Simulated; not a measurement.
A generated cell, not matched to a known phase here, of LiY$_{2}$RhF$_{6}$: Fm-3m (No. 225), cF40; a = 7.976 Å, b = 7.976 Å, c = 7.976 Å, α = 90.00°, β = 90.00°, γ = 90.00°; Y 8c (0.250, 0.250, 0.250); Li 4b (0.500, 0.500, 0.500); Rh 4a (0.000, 0.000, 0.000); F 24e (0.000, 0.000, 0.273). These are PBEsol (plane waves to 420 eV, PAW, scalar-relativistic) values and carry that method's errors. Element references, the lowest calculated here: Y (R-3m, not the ambient form), Rh (Fm-3m), Li (Fm-3m, not the ambient form), F (R-3m, a generated molecular cell); gases are represented by their molecular solids.

Total energies (eV/atom, σ → 0; comparable only within this code, potentials and settings):

| phase | E (eV/atom) |
|---|---|
| LiY2RhF6 (Fm-3m) | -1893.876 |
| Y (R-3m) | -3795.074 |
| Rh (Fm-3m) | -6338.746 |
| Li (Fm-3m) | -203.001 |
| F (R-3m) | -797.657 |
| YRh (Pm-3m) | -5067.711 |
| YF3 (Pnma) | -1551.159 |
| LiF (Fm-3m) | -503.278 |

What is the formation energy of this Fm-3m form of LiY2RhF6 from the elements?

E_f = -1893.876 − [1 × (-203.001) + 2 × (-3795.074) + 1 × (-6338.746) + 6 × (-797.657)] / 10 = -2.09 eV/atom (-20.9 eV per formula unit).

How does this cell stand against the other phases calculated?

It lies 1.32 eV/atom above their hull: LiY2RhF6 → LiF + 1.67 YF3 + 0.67 Rh + 0.33 YRh (YRh Pm-3m, YF3 Pnma, Rh Fm-3m, LiF Fm-3m) releases that much. A lower structure of this composition may exist.

Hull of the energies calculated here, no anion corrections, zero temperature, no zero-point energy; an uncalculated phase could lie lower. Values are rounded to 0.01 eV/atom. Not shown to be the ambient phase of their composition (a lower form may be missing, and a cell relaxed within its start's symmetry can be a saddle point): LiY2RhF6 (Fm-3m). Spin states reached: ferrimagnetic, non-magnetic; non-magnetic ones ran without spin or lost their moments; spin orders were not searched systematically. No Hubbard U is applied.
